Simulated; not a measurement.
Zn$_{4}$Te$_{3}$S:
```
CELL_PARAMETERS angstrom
      4.17778     0.00000     0.00000
      0.00000     4.17778     0.00000
      0.00000     0.00000    11.70709
ATOMIC_POSITIONS crystal
  Zn 0.50000 0.00000 0.89853
  S  0.00000 0.00000 0.00000
  Zn 0.00000 0.50000 0.10147
  Te 0.50000 0.50000 0.23433
  Zn 0.50000 0.00000 0.36681
  Te 0.00000 0.00000 0.50000
  Zn 0.00000 0.50000 0.63319
  Te 0.50000 0.50000 0.76567
```

Cartesian axes are those of the cell as given.

Give the proper piezoelectric stress tensor with relaxed ions from PBEsol in a plane-wave PAW code.

In C/m², rows x, y, z, Voigt columns; mesh uncertainty up to 0.01.
```
 0.00   0.00   0.00   0.00  -0.05   0.00
 0.00   0.00   0.00   0.05   0.00   0.00
-0.07   0.07   0.00   0.00   0.00   0.00
```

The elastic tensor of the same run (GPa):

```
97.3  26.5  44.3   0.0   0.0   0.0
26.5  97.3  44.3   0.0   0.0   0.0
44.3  44.3  75.3   0.0   0.0   0.0
 0.0   0.0   0.0  33.9   0.0   0.0
 0.0   0.0   0.0   0.0  33.9   0.0
 0.0   0.0   0.0   0.0   0.0  17.0
```

Convert to strain constants d = e·S.

In pC/N:
```
 0.0   0.0   0.0   0.0  -1.5   0.0
 0.0   0.0   0.0   1.5   0.0   0.0
-0.9   0.9   0.0   0.0   0.0   0.0
```

Space group P-4m2. The start of the workflow was typed in or built on a structure type; neither database checked (COD, Materials Project) lists it. Whether it is the stable phase at ambient conditions was not checked. Symmetry was held in the PBEsol relaxation; its stability against distortions is not shown here. Signs of piezoelectric constants follow the polarity of the cell as given. Spin–orbit coupling is left out wherever it is not named.

Potentials: the earlier of the program's two PAW sets. The files were generated under PBE; for other functionals the program regenerates the frozen cores, and for LDA and PBEsol the local potential too.
